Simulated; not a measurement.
## What settings do to one calculation: Br started on an O site next to a La vacancy in cubic perovskite LaGaO3, 9 atoms, charge +1

unnamed code (PAW, plane waves), atoms fixed. The base input:

```yaml
crystal:
  lattice:
    - [7.729308, 0.000000, 0.000000]
    - [0.000000, 3.864654, 0.000000]
    - [0.000000, 0.000000, 3.864654]
  atoms:
    - { symbol: La, position: [0.006866, 0.021209, 0.993061] }
    - { symbol: Ga, position: [0.253964, 0.495254, 0.492557], spin: 0.333 }
    - { symbol: Ga, position: [0.753309, 0.503827, 0.494831], spin: 0.333 }
    - { symbol: O, position: [0.244944, 0.517277, 0.013779] }
    - { symbol: O, position: [0.755605, 0.492108, 0.001741] }
    - { symbol: O, position: [0.012117, 0.495775, 0.504011] }
    - { symbol: O, position: [0.253019, 0.987804, 0.507982] }
    - { symbol: O, position: [0.747848, 0.995795, 0.496524] }
    - { symbol: Br, position: [0.499327, 0.479270, 0.503621], spin: 0.333 }
kpoints:
  mp_grid: { grid: [2, 2, 2], shift: [0.5, 0.5, 0.5] }
hamiltonian:
  xc: pbesol
total_charge: 1
magnetization:
  spin_polarized: true
scf:
  occupations: { method: fermi_dirac, width: 0.01 }
output:
  forces: true
  eigenvalues: true
  populations: true
  charged_corrections: { epsilon: 27 }
```

Command:

```sh
dft run in.yaml --threads 8 --pin off --max-ram 13300MiB --runs-dir r --events-out ev --progress --plain
```

It converged in 22 iterations and 3.2 s of wall time on a shared host; largest force component 10.72 eV/Å. The cutoff was the default, 420 eV. The base isn't a converged reference: it has few k points, and its atoms are unrelaxed, some of them close together. Each run below changes the keys shown and caps the iterations.

```csv
run,changed,ending,iterations,free energy less the base (meV per atom),rms change of forces (eV/Å),change of pressure (GPa),"wall time (s, shared host)"
1,"n_extra_bands 0, occupations gaussian, max_iter 70",refused,–,–,–,–,–
2,"max_iter 70, total_charge -1",converged,22,other zero,0.691,–,3.9 CPU
3,"max_iter 60, k points the single k point (½, ½, ½), total_charge 7",converged,29,other zero,1.588,–,2 CPU
4,"mixing beta 1.5, xc_grid 2 (2 is the default), max_iter 50",refused,–,–,–,–,–
5,"dispersion rvv10, ecutwfc 480 eV, max_iter 90, k points a 2×2×2 mesh centred on Γ",refused,–,–,–,–,–
6,"xc_grid 1 (2 is the default), max_iter 50",converged,23,0.0,0.000,–,3 CPU
```

«Other zero»: another functional, charge or dispersion term moves the zero of energy, so the difference says nothing of accuracy.

Task: Why did some runs give no result?

Result: - run 1: inconsistent input (scf.n_extra_bands, scf.occupations.method): n_bands = 37 leaves no empty band above the 37 bands per channel that the deck's 73 electrons occupy, and the occupations search for the Fermi level (a smearing at a finite width, or tetrahedra): …
- run 4: invalid value for `scf.mixing.beta`: must be finite and in (0, 1]; got 1.5
- run 5: inconsistent input (hamiltonian.dispersion, hamiltonian.xc): `dispersion: rvv10` has no transferable b for PBE exchange — Sabatini et al. (2013) fitted b=6.3 to rPW86, and the PBE refits of Peng & Perdew (2017) are task-dependent (b=6.6 S22 / b=10.0 layered). …

Hardware used for the timed runs behind this: 8 threads of Intel Xeon 6975P-C. The machines were shared, and the program was a development build.
